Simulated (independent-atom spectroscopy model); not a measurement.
**Data sheet for BaYb₂NiO₅ from an independent-atom model**

Density 8.757 g/cm³ (from a cell in the Crystallography Open Database); formula mass 622 g/mol; mass fractions Ba 22.1 %, Yb 55.6 %, Ni 9.4 %, O 12.9 %.

**Neutron scattering length density.** Calculated from tabulated bound coherent scattering lengths (real part) and cross sections, with absorption scaled as 1/v; nuclear scattering only.

Wavelength 1.798 Å.

```
Scattering length density                                : 5.87 × 10⁻⁶ Å⁻²
Critical q                                               : 0.0172 Å⁻¹
Absorption coefficient                                   : 0.637 cm⁻¹
Incoherent coefficient                                   : 0.113 cm⁻¹
N × coherent cross section (no crystal structure)        : 0.649 cm⁻¹
1/e length, absorption and incoherent                    : 13.3 mm
X-ray scattering length density at Cu Kα (rₑNΣf₁, Henke) : 58.7 × 10⁻⁶ Å⁻²
```

**Ion backscattering.** Simulated ion backscattering from a thin film (Rutherford cross sections with L'Ecuyer screening, mean atomic weights, no energy loss or resonances); ideal resolution, and atoms about as light as the ion give no peak.

Conditions: 2 MeV ⁴He ions, scattering angle 170°.

```csv
energy (keV),assignment,relative intensity,kinematic factor,cross section (b/sr)
725,O,2.9,0.3625,0.0741
1525,Ni,8.0,0.7625,1.02
1781,Ba,32.1,0.8907,4.08
1825,Yb,100.0,0.9123,6.35
```
